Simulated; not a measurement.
Q: NbSi₂ in space group P6_422 (No. 181; Nb on 3c, Si on 6i) is relaxed with PBE (plane waves, PAW). What lattice parameters of the conventional cell result?

A: a = 4.813 Å, c = 6.612 Å.

Q: Give the free coordinates with the occupied sites.

A: In one choice of origin and axes:

```csv
atom,site,symmetry,x,y,z
Nb,3c,222,0.5000,0.0000,0.0000
Si,6i,..2,0.1591,0.3182,0.0000
```

Q: Is it a metal or does it have a gap at this level?

A: No gap at this level.

The first step of the workflow began from a Materials Project structure, measured or hypothetical; the Crystallography Open Database files this formula in space group No. 181, but the cells were not matched. Its standing as an ambient phase is unchecked. The PBE relaxation kept the symmetry of its start; its stability against distortions is not shown here. No spin polarisation was allowed. Spin–orbit coupling is left out wherever it is not named.

Potentials: the earlier of the program's two PAW sets.
